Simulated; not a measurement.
MgTe (zinc blende, F-43m), the unnamed program at the PBE level (PAW), all energies at zero smearing, with the estimated change up to a 700 eV cutoff added, with one set of potentials and settings (totals compare only within such a set). Cell of 2 atoms (1 Mg, 1 Te): -8905.619 eV.

```json
[
 {"element": "Mg", "reference phase": "P6_3/mmc, 2 atoms in the cell", "E (eV/atom)": "-1923.8027"},
 {"element": "Te", "reference phase": "P3_221, 3 atoms in the cell", "E (eV/atom)": "-6980.0553"}
]
```

Formation energy per atom, worked out: (-8905.619 − 1×(-1923.8027) − 1×(-6980.0553))/2 = -0.881 eV/atom (-85 kJ per mol of atoms), at 0 K, without zero-point energy or fitted corrections.

The cell was relaxed with PBE under the symmetry of its start. The references are the lowest solids computed at this level, not always the standard phases. Scalar-relativistic: spin–orbit coupling is off unless named, which matters more the heavier the elements.

Potentials: the earlier of the program's two PAW sets.
